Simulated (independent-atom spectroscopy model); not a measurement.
**KFeF₄: electron backscattering and penetration**

Material: KFeF₄, density 3.126 g/cm³ (from a DFT-relaxed cell). Simulated by single-scattering Monte Carlo in a thick homogeneous target (6000 tracks per energy, so values carry statistical noise): Dirac partial-wave elastic cross sections of free atoms and continuous slowing down by the Joy-Luo formula, without straggling or secondary electrons. Tracks are followed down to 3 % of the beam energy or 100 eV, whichever is larger.

Input settings:

```yaml
task: "sem"
elements: ["K", "Fe", "F"]
counts: [1, 1, 4]
density: 3.126   # g/cm^3
beam_energy: [3, 10, 30]   # keV
tilt: 0   # deg
```

Beam tilt 0° from the normal.

```tsv
beam (keV)	backscatter coefficient	mean exit energy / beam energy	depth holding 99 % of tracks (nm)	median deposition depth (nm)	radius holding 90 % of exits (nm)
3	0.19	0.64	120	43	67
10	0.19	0.62	860	310	530
30	0.18	0.62	5800	2100	3500
```

Run: 1.4 s of CPU time on 1 thread of Intel(R) Xeon(R) Processor @ 2.60GHz (shared host), peak memory 0.87 GiB.
